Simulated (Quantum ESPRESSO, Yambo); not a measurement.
A free-standing WS2 monolayer (symmetry P-6m2, slab cell 16.1 Å high) has a direct PBE gap at K (PBE (pw.x of Quantum ESPRESSO, ONCV potentials, scalar-relativistic)). One step of 0.0948 1/Å from K towards Γ, the lowest conduction band rises by 0.1035 eV and the highest valence band falls by 0.0813 eV. Yambo's RPA (24×24×1 mesh) gives an in-plane polarisability α = 6.20 Å.

Task: Estimate the masses and the exciton binding energy from the screened two-dimensional hydrogen model, E_b = 8μ/(1 + √(1 + 32παμ/3))² in atomic units.

Result: With ΔE = ħ²k²/2m and ħ²/2m0 = 3.810 eV Å²: m_e = 3.810 × 0.0948² / 0.1035 = 0.331 m0, m_h = 0.421 m0, so μ = m_e m_h/(m_e + m_h) = 0.185 m0. α = 11.7 bohr, 32παμ/3 = 72.6, and E_b = 0.0161 Ha = 0.44 eV. One finite step overestimates masses where bands are non-parabolic, and one direction stands for all. Convergence of the RPA response with its 24×24×1 mesh was not tested. Spin-orbit coupling is left out, which matters for elements this heavy: edges can move by tenths of an eV.

Geometry relaxed with PBE+D3(BJ); primitive cell a = 3.1592 Å, b = 3.1592 Å, c = 16.1000 Å, α = 90.00°, β = 90.00°, γ = 120.00°.
